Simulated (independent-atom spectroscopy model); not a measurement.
Calculated for a thin film: kinematic factor at the mean atomic weight, Rutherford cross section in the laboratory frame with L'Ecuyer screening, area = atoms × cross section. Energy loss, isotope splitting and nuclear resonances are left out, resolution is ideal, and atoms about as light as the ion give no peak. Conditions: 0.1 MeV ¹H ions, scattering angle 120°.

Problem. Which composition gives this spectrum?

```
energy (keV)  relative intensity
        85.3                 3.4
        91.8                47.9
        97.5               100.0
```

In this model the signal per atom, relative to the largest, is 0.0339 for the peak at 85.3, 0.120 for the peak at 91.8, 1.00 for the peak at 97.5.

A. SbCl₄F
B. Sb₄Cl₁₃F₇
C. Sb₂Cl₇F₃
D. SbCl₃F₂

Solution. A. Assignments: 85.3 F, 91.8 Cl, 97.5 Sb. Intensity over signal per atom gives F 3.4/0.0339 ≈ 100, Cl 47.9/0.120 ≈ 400, Sb 100.0/1.00 ≈ 100, in the ratio 1 : 4 : 1.
